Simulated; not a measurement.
Co2N:
```
Co2N
1.0
    2.76256     0.00000     0.00000
   -1.38128     2.39245     0.00000
    0.00000     0.00000     4.06443
N Co
1 2
Cartesian
  0.00000   0.00000   0.00000
  0.00000   1.59497   0.98502
  1.38128   0.79748   3.07940
```

Relaxed with PBEsol. Special points in fractions of this cell's reciprocal vectors: Γ (0.000, 0.000, 0.000); M (0.500, 0.000, 0.000); K (0.333, 0.333, 0.000); A (0.000, 0.000, 0.500); L (0.500, 0.000, 0.500); H (0.333, 0.333, 0.500).

Problem. List the band energies nearest the Fermi level at these points for plane-wave PAW PBEsol.

Solution. In eV from the Fermi level; about four levels below and three above (degenerate sets whole), none deeper than 8.9 eV; … stands for higher levels left out; points with the same levels are listed once.

| k | below | above |
|---|---|---|
| Γ | -1.87 -1.87 -1.66 -0.83 -0.83 | 0.42 3.03 3.03 |
| M | -0.67 -0.13 -0.06 0.00 | 0.47 1.15 5.39 |
| K | -0.49 -0.49 -0.33 -0.25 -0.25 | 0.23 1.72 … |
| A | -1.14 -1.14 -0.59 -0.59 | 2.03 2.45 2.45 |
| L | -0.83 -0.61 -0.49 -0.17 | 0.07 2.35 3.71 |
| H | -2.30 -1.57 -1.18 -1.18 | 0.33 0.33 0.93 |

Space group P-3m1 (anti-CdI2 type). The cell is a constructed one: a structure type filled with these elements; neither database checked (COD, Materials Project) lists it. COD files the formula under space group No. 58. Its standing as an ambient phase is unchecked. The cell was relaxed with PBEsol under the symmetry of its start; its stability against distortions is not shown here. The workflow began spin-polarised and lost its moments.

Potentials: the earlier of the program's two PAW sets. The files were generated under PBE; for other functionals the program regenerates the frozen cores, and for LDA and PBEsol the local potential too.
